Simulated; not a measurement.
TiPbO₃ (P4mm), relaxed with LDA (plane waves, PAW): a = 3.8551 Å, b = 3.8551 Å, c = 4.0538 Å, α = 90.00°, β = 90.00°, γ = 90.00°.

```
Quantity                              Value
------------------------------------  -----
gap (eV)                               1.57
ΔH_f (eV/atom)                        -2.44
ε∞                                     7.44
ε0                                      122
highest Γ mode, no LO–TO term (cm⁻¹)    627
```

### Question
The same phase is relaxed and computed with PBEsol in the same code. What are the cell and these values now?

### Answer
a = b = 3.859 Å, c = 4.270 Å, α = β = γ = 90.00°.

* **gap (eV)**: 1.71
* **ΔH_f (eV/atom)**: -2.34
* **ε∞**: 6.97
* **ε0**: 61.0
* **highest Γ mode, no LO–TO term (cm⁻¹)**: 677

All cells were relaxed under the symmetry of their starts (and spin orders); stability against distortions was not tested throughout. Rows with no word on spin ran without spin polarisation. Scalar-relativistic: spin–orbit coupling is off unless named, which matters more the heavier the elements.

Potentials: the earlier of the program's two PAW sets. The files were generated under PBE; for other functionals the program regenerates the frozen cores, and for LDA and PBEsol the local potential too.

The program is a plane-wave DFT code.

Formation energies count from the lowest solids of the elements computed at the same level, not from gases.
